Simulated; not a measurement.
LaScO2F:
```yaml
crystal:
  lattice:
    - [4.10599, 0.00000, 0.00000]
    - [0.00000, 4.10599, 0.00000]
    - [0.00000, 0.00000, 3.99335]
  atoms:
    - { symbol: La, position: [0.50000, 0.50000, 0.50000] }
    - { symbol: Sc, position: [0.00000, 0.00000, 0.00000] }
    - { symbol: O, position: [0.50000, 0.00000, 0.00000] }
    - { symbol: O, position: [0.00000, 0.50000, 0.00000] }
    - { symbol: F, position: [0.00000, 0.00000, 0.50000] }
```

Relaxed with PBEsol. Special points in fractions of this cell's reciprocal vectors: Γ (0.000, 0.000, 0.000); X (0.000, 0.500, 0.000); M (0.500, 0.500, 0.000); Z (0.000, 0.000, 0.500); R (0.000, 0.500, 0.500); A (0.500, 0.500, 0.500).

Q: List the band energies nearest the Fermi level at these points for PBEsol with spin–orbit coupling (plane waves, PAW).

A: In eV from the Fermi level; about four levels below and three above (degenerate sets whole), none deeper than 8.9 eV; … stands for higher levels left out; points with the same levels are listed once.

| k | below | above |
|---|---|---|
| Γ | -0.34 -0.34 -0.31 -0.31 | 0.58 0.58 … |
| X | -4.77 -4.77 -0.15 -0.15 | 0.36 0.36 0.36 0.36 |
| M | -6.42 -6.42 -4.07 -4.07 | 0.36 0.36 0.45 0.45 |
| Z | -4.25 -4.25 -0.08 -0.08 | 0.43 0.43 0.49 0.49 |
| R | -5.04 -5.04 -4.88 -4.88 | 0.40 0.40 0.49 0.49 |
| A | -4.00 -4.00 -0.10 -0.10 | 0.45 0.45 0.51 0.51 |

Space group P4/mmm. The start of the workflow was typed in or built on a structure type; neither database checked (COD, Materials Project) lists it. Whether it is the stable phase at ambient conditions was not checked. The cell was relaxed with PBEsol under the symmetry of its start. At this level the phase is dynamically unstable (imaginary phonons). No spin polarisation was allowed. The volume moved by -21 % from the start of the relaxation. With an odd number of electrons in the cell and no spin polarisation, the count alone makes it a metal.

Potentials: the earlier of the program's two PAW sets. The files were generated under PBE; for other functionals the program regenerates the frozen cores, and for LDA and PBEsol the local potential too.
